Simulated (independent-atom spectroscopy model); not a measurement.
# X-ray reflectivity of Sc / TiO₂ / LiNbO₃ / SiC

Simulated: specular X-ray reflectivity by Parratt recursion with Névot-Croce roughness and Henke factors; no beam divergence or background; θ is the grazing angle of incidence, not 2θ. Photon energy 8047.8 eV; layers from the top.

```csv
layer,density (g/cm³),thickness (nm),roughness of its top (nm)
Sc,2.71,8.22,0.79
TiO₂,3.92,2.31,0.53
LiNbO₃,4.13,7.21,0.43
SiC,3.21,substrate,0.34
```

```csv
θ (°),log₁₀ R
0.1,-0.03
0.15,-0.05
0.2,-0.08
0.25,-0.16
0.3,-1.03
0.35,-3.20
0.4,-2.16
0.45,-2.03
0.5,-2.25
0.55,-2.56
0.6,-2.69
0.65,-2.76
0.7,-3.00
0.75,-3.53
0.8,-4.86
0.85,-4.25
0.9,-3.91
0.95,-4.00
1,-4.19
1.05,-4.14
1.1,-4.01
1.15,-4.04
1.2,-4.29
1.25,-4.84
1.3,-6.29
1.35,-5.82
1.4,-5.52
1.45,-5.82
1.5,-5.75
1.55,-5.26
1.6,-5.06
1.65,-5.09
1.7,-5.34
1.75,-5.85
1.8,-6.90
1.85,-7.33
1.9,-7.19
1.95,-7.82
2,-6.65
2.05,-6.18
2.1,-6.03
2.15,-6.10
2.2,-6.37
2.25,-6.90
2.3,-7.90
2.35,-7.86
2.4,-7.47
2.45,-7.27
2.5,-7.07
2.55,-6.94
```

The reflectivity stays below one half from 0.3° on. Away from its ends the grid shows 8 minima deeper than 0.02 in log₁₀ R, and log₁₀ R is -6.9 at 2.55°.
